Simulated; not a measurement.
## Ti2As: rattling a relaxed structure

The cell was found from a structure generator's guess, not taken from experiment.

Level of theory: DFT PBE, scalar-relativistic, plane waves, PAW. Settings: cutoff 420 eV, Γ-centred mesh 8×8×8 on the computed 6-atom cell, Gaussian smearing of 0.10 eV; no spin polarisation.

The cell below (6 atoms, space group Fddd (No. 70)) is relaxed within its symmetry.

```
CELL_PARAMETERS angstrom
0.00000 4.15673 4.65496
2.47583 0.00000 4.65496
2.47583 4.15673 0.00000
ATOMIC_POSITIONS crystal
Ti 0.08014 0.41986 0.08014
Ti 0.41986 0.08014 0.41986
Ti 0.16986 0.83014 0.16986
Ti 0.83014 0.16986 0.83014
As 0.75000 0.75000 0.75000
As 0.50000 0.50000 0.50000
```

For the test a repeat of it with 12 atoms (edges 4.84, 5.27, 7.97 Å) was strained at random (σ = 1.5 % a component), the atoms were moved at random (σ = 0.05 Å), and all was relaxed again on a coarse 6×4×4 mesh (in the run’s order of axes) with 0.20 eV smearing, with no symmetry imposed.

Question: Is the structure stable against such a distortion?

Answer: It returns, within 1 meV/atom of the unmoved cell on that mesh and with the same symmetry when read at 0.1 Å. No instability shows in this cell; modes of other wave vectors, which need another repeat, aren't tested.

Wall times, where recorded: PBE single point (12 atoms), 25 s; PBE cell relaxation (2 runs, 6 to 12 atoms), 59 s to 3.4 min each. They ran on one thread of Intel Xeon 6975P-C (Granite Rapids). The times give a sense of scale, and aren't a controlled comparison. The hosts were shared, and the program was a development build.
